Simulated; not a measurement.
(001) slab cut from the bulk of InGaAs2, 15 Å of vacuum:

```xyz
8
Lattice="4.2091 0.0000 0.0000 0.0000 4.2091 0.0000 0.0000 0.0000 25.6152" Properties=species:S:1:pos:R:3 pbc="T T T"
Ga    2.1045    2.1045    7.5000
As    0.0000    2.1045    8.8843
In    0.0000    0.0000   10.4999
As    2.1045    0.0000   12.1154
Ga    2.1045    2.1045   13.4997
As    0.0000    2.1045   14.8841
In    0.0000    0.0000   16.4996
As    2.1045    0.0000   18.1152
```

These are results of DFT PBE, scalar-relativistic, plane waves, PAW, not measurements. Cutoff 420 eV; k points 8×8×1 on the computed 8-atom cell (Γ-centred); Gaussian smearing, width 0.10 eV; no spin polarisation. A dipole correction removes the field between periodic images along c.

This base run converges in 11 iterations with a largest force of 0.452 eV/Å and a work function of 5.78 eV on the top face.

One setting at a time is then changed, some of them on purpose to poor values; changes count from the base run, energies are extrapolated to zero smearing, γ keeps the base's bulk energy, atoms stay where they are, a change of functional drops any dispersion correction, and risky runs are capped at 50 to 100 iterations.

Q: What happens with functional LDA?

A: It converges in 12 iterations; Δφ top (eV) +0.19, largest force (eV/Å) 0.423, largest change of a force (eV/Å) 0.473.

Q: What happens with dipole ramp at c = 0.747?

A: It converges in 20 iterations; ΔE (meV/atom) +98.9, Δγ (J/m²) +0.358, largest force (eV/Å) 3.908, largest change of a force (eV/Å) 3.958. 

Q: What happens with mixing β = 0.02?

A: It converges in 13 iterations; ΔE (meV/atom) 0.0, Δγ (J/m²) 0.000, Δφ top (eV) 0.00, largest force (eV/Å) 0.452, largest change of a force (eV/Å) 0.000.

Q: What happens with k mesh 1×1×1?

A: It converges in 20 iterations; ΔE (meV/atom) +1796.0, Δγ (J/m²) +6.497, largest force (eV/Å) 1.395, largest change of a force (eV/Å) 1.626.

Q: What happens with dipole correction along a?

A: It converges in 13 iterations; ΔE (meV/atom) +11.9, Δγ (J/m²) +0.043, largest force (eV/Å) 1.000, largest change of a force (eV/Å) 0.961.


Cost: 10 runs of about 8.3 core-minutes in all, on Intel Xeon 6975P-C (Granite Rapids) (shared hosts).